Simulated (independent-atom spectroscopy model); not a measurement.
**X-ray fluorescence of CuSbPbS₃**

Material: CuSbPbS₃, density 5.635 g/cm³ (from a DFT-relaxed cell). Simulated primary fluorescence of a thick homogeneous sample (Sherman equation, xraylib cascade cross sections); no secondary enhancement or detector response. Only a fixed set of main lines is modelled (Kα, Kβ; from Sc Lℓ, Lη, Lα, Lβ1-4,6,15, Lγ1-3; from Gd Mα and Mβ, which are rough), and Siegbahn partners within 80 eV are merged at their weighted mean. Lines under 1 keV or 0.3 % are left out.

Input settings:

```yaml
task: "xrf"
elements: ["Cu", "Sb", "Pb", "S"]
counts: [1, 1, 1, 3]
density: 5.635   # g/cm^3
photon_energy: 40.0   # keV
incidence_angle: 45   # deg
take_off_angle: 45   # deg
```

Conditions: 40 keV photons, incidence 45°, take-off 45° from the surface.

```csv
energy (keV),assignment,relative intensity,depth (μm)
3.604,"Sb Lα1,2",0.36,1.3
8.041,"Cu Kα1,2",2.0,6.4
8.905,"Cu Kβ1,3",0.33,8.1
9.184,Pb Lℓ,0.41,7.3
10.450,Pb Lα2,1.1,9.8
10.551,Pb Lα1,9.7,10
12.307,Pb Lβ4,1.3,14
12.614,Pb Lβ1,9.2,15
12.620,"Pb Lβ2,15",3.1,15
12.794,Pb Lβ3,1.6,16
14.765,Pb Lγ1,1.8,14
15.097,Pb Lγ2,0.36,15
15.216,Pb Lγ3,0.36,13
26.111,Sb Kα2,52.8,35
26.359,Sb Kα1,100.0,36
29.710,"Sb Kβ1,3",34.5,43
30.393,Sb Kβ2,6.9,45
```

The depth is the 1/e sampling depth of each line in this geometry.

No peak is listed for S: its lines are not excited, lie outside the range or fall under the cut.
